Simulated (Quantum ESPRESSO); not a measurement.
```
CaSrH2I2
1.0
    4.14232     0.00000     0.00000
    0.00000     4.14232     0.00000
    0.00000     0.00000     9.88800
Sr Ca H I
1 1 2 2
Direct
  0.00000   0.50000   0.12987
  0.50000   0.00000   0.87152
  0.50000   0.50000   0.99301
  0.00000   0.00000   0.99301
  0.00000   0.50000   0.71459
  0.50000   0.00000   0.29800
```
The cell was made here from a computed Materials Project entry: one of 2 Ca replaced by Sr, cell and atoms relaxed (PBE without dispersion, pw.x of a modified build of Quantum ESPRESSO, symmetry kept). The parent is CaHI in P4/nmm; whether this form has been observed was not checked. The swapped cell is a model, not a known phase. Stability against distortions was not tested. The layers lie 4.1 Å apart; this gap hangs on dispersion, and neither it nor the stacking was checked against the measured crystal.

A lattice sum over point charges, one formal value an element (Ca +2, H -1, I -1, Sr +2), with no Sternheimer factor, costs far less than a self-consistent run. Taken along the main axis of each site's self-consistent tensor, it gives:

```tsv
site	V along that axis, point charges (a.u.)
Sr (atom 1)	-0.005
Ca (atom 2)	0.004
I1 (atom 5)	-0.007
I2 (atom 6)	-0.005
```

### Question
How do the values of a PBE PAW density (pw.x of Quantum ESPRESSO, JTH datasets) with the all-electron reconstruction of Petrilli and co-workers compare?

### Answer
| site | Vzz, PAW (a.u.) | PAW over point charges |
|---|---|---|
| Sr | 0.256 | -49 |
| Ca | 0.161 | 40 |
| I1 | -0.479 | 68 |
| I2 | 0.054 | -11 |
Along that axis the sign differs on Sr, I2.  Cores are frozen. Sr, Ca, I had no test against all-electron runs. Spin–orbit coupling is left out, a limit on I.
